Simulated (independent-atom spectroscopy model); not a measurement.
**X-ray reflectivity of InSb / InP / TiO₂ / SiC**

Model calculation of the specular X-ray reflectivity by Parratt recursion with Névot-Croce roughness and Henke factors; no beam divergence or background; θ is the grazing angle of incidence, not 2θ. Photon energy 8047.8 eV; layers from the top.

```
layer  density (g/cm³)  thickness (nm)  roughness of its top (nm)
 InSb             5.49             7.3                       0.41
  InP             4.63            26.8                       0.39
 TiO₂             3.89            10.4                       0.58
  SiC             3.21       substrate                       0.93
```

(θ (°), log₁₀ R): (0.070, -0.02), (0.090, -0.03), (0.110, -0.03), (0.130, -0.04), (0.150, -0.05), (0.170, -0.06), (0.190, -0.07), (0.210, -0.08), (0.230, -0.10), (0.250, -0.13), (0.270, -0.17), (0.290, -0.28), (0.310, -0.53), (0.330, -0.71), (0.350, -0.86), (0.370, -0.98), (0.390, -1.13), (0.410, -1.31), (0.430, -1.36), (0.450, -1.40), (0.470, -1.57), (0.490, -1.79), (0.510, -1.87), (0.530, -1.86), (0.550, -1.95), (0.570, -2.15), (0.590, -2.32), (0.610, -2.35), (0.630, -2.39), (0.650, -2.49), (0.670, -2.59), (0.690, -2.65), (0.710, -2.71), (0.730, -2.80), (0.750, -2.84), (0.770, -2.81), (0.790, -2.79), (0.810, -2.87), (0.830, -2.99), (0.850, -3.03)

The reflectivity stays below one half from 0.31° on. Away from its ends the grid shows 1 minimum deeper than 0.02 in log₁₀ R, and log₁₀ R is -3.0 at 0.85°.
